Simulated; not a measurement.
V$_{2}$GeB$_{2}$ in space group P-6m2 (No. 187; V on 2h, Ge on 1a, B on 1b, B on 1f) at seven volumes, DFT-PBEsol with PAW potentials, shape and atoms relaxed at each. One row is withheld.

```csv
V (Å³/atom),P (GPa)
9.379,25.08
9.688,15.34
9.997,7.05
10.307,-0.01
10.616,?
10.925,-11.12
11.234,-15.44
```

**Question.** Fit the shown pressures and predict the withheld one.

**Answer.** Third-order Birch–Murnaghan: P = (3/2)B₀(x^(7/2) − x^(5/2))[1 + (3/4)(B′ − 4)(x − 1)] with x = (V₀/V)^(2/3). Least squares on the six rows gives V₀ = 10.306 Å³/atom, B₀ = 216.4 GPa, B′ = 4.37. At V = 10.616, x = 0.9804 and P = -6.01 GPa. The run itself gave -6.01 GPa.

The start of the workflow was typed in or built on a structure type; neither database checked (COD, Materials Project) lists it. Whether it is the stable phase at ambient conditions was not checked. The PBEsol relaxation kept the symmetry of its start; its stability against distortions is not shown here. The workflow began spin-polarised and lost its moments.

Potentials: the earlier of the program's two PAW sets. The files were generated under PBE; for other functionals the program regenerates the frozen cores, and for LDA and PBEsol the local potential too.
